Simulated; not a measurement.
ScOF in space group P4/nmm (No. 129; Sc on 2c, O on 2b, F on 2a) at seven volumes, the unnamed program at the HSE06 level (PAW), shape and atoms relaxed at each. One row is withheld.

```tsv
V (Å³/atom)	P (GPa)	gap on the k-mesh (eV)
10.030	18.30	6.53
10.360	11.21	6.48
10.691	?	?
11.021	0.00	6.36
11.352	-4.40	6.30
11.683	-8.17	6.24
12.013	-11.39	6.18
```

Problem. Fit the shown pressures and predict the withheld one.

Solution. Third-order Birch–Murnaghan: P = (3/2)B₀(x^(7/2) − x^(5/2))[1 + (3/4)(B′ − 4)(x − 1)] with x = (V₀/V)^(2/3). Least squares on the six rows gives V₀ = 11.021 Å³/atom, B₀ = 158.7 GPa, B′ = 4.26. At V = 10.691, x = 1.0205 and P = 5.15 GPa. The run itself gave 5.16 GPa.

Problem. Do the same for the gap.

Solution. A parabola in y = ln(V/V₀) gives E_g = 6.36 + (-2.0)y + (-2)y² eV; at y = -0.0304 that is 6.42 eV. The run gave 6.42 eV.

The first step of the workflow began from a Materials Project structure, measured or hypothetical; the Crystallography Open Database copy checked does not list it. Whether it is the stable phase at ambient conditions was not checked. The cell was relaxed with HSE06 under the symmetry of its start; whether a distortion lowers the energy is not shown. The run is not spin-polarised.

Potentials: the later of the program's two PAW sets.
